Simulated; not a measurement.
Formation energies at 0 K from DFT-r²SCAN with PAW potentials, against the elements in the same set-up, with no fitted corrections:

```
phase                               ΔH_f (eV/atom)
----------------------------------  --------------
Hf2Ni, I4/mcm (Ni on 4a, Hf on 8h)          -0.321
HfNi, Cmcm (Hf on 4c, Ni on 4c)             -0.501
HfNi2, cubic Laves (MgCu2 type)             -0.459
```

Is HfNi2, cubic Laves (MgCu2 type) stable against these phases and the elements?

The lowest competing mixture is 0.67 HfNi + 0.33 Ni (fractions of atoms) at -0.334 eV/atom, so it lies 125 meV/atom below it and is stable within this set. This doesn't show that it is stable in the full Hf–Ni system: known nickel-richer compounds such as HfNi3, Hf2Ni7 and HfNi5 are missing here. Mixtures of HfNi with them compete far more strongly than HfNi with pure Ni, so the margin is too large and the verdict could turn.

Standing as an ambient phase not checked: HfNi2, cubic Laves (MgCu2 type); Hf2Ni, I4/mcm (Ni on 4a, Hf on 8h); HfNi, Cmcm (Hf on 4c, Ni on 4c). Began spin-polarised and lost the moments: HfNi2, cubic Laves (MgCu2 type); Hf2Ni, I4/mcm (Ni on 4a, Hf on 8h). All cells were relaxed under the symmetry of their starts (and spin orders); stability against distortions was not tested throughout. Rows with no word on spin ran without spin polarisation. Spin–orbit coupling is left out wherever it is not named.

Potentials: the later of the program's two PAW sets.

Formation energies count from the lowest solids of the elements computed at the same level, not from gases.
